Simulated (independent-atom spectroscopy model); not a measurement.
# CeSnIr: electron backscattering and penetration

Material: CeSnIr, density 11.416 g/cm³ (from a DFT-relaxed cell). Monte Carlo simulation with 6000 electron tracks, free-atom Dirac elastic cross sections and the Joy-Luo stopping power; no straggling, secondaries or channelling.

Beam tilt 60° from the normal.

| beam (keV) | backscatter coefficient | mean exit energy / beam energy | depth holding 99 % of tracks (nm) | median deposition depth (nm) | radius holding 90 % of exits (nm) |
| --- | --- | --- | --- | --- | --- |
| 15 | 0.61 | 0.82 | 490 | 120 | 270 |
| 20 | 0.61 | 0.83 | 780 | 210 | 430 |
| 50 | 0.62 | 0.84 | 3400 | 900 | 1900 |

Run: 1.7 s of CPU time on 1 thread of Intel(R) Xeon(R) Processor @ 2.60GHz (shared host), peak memory 0.87 GiB.
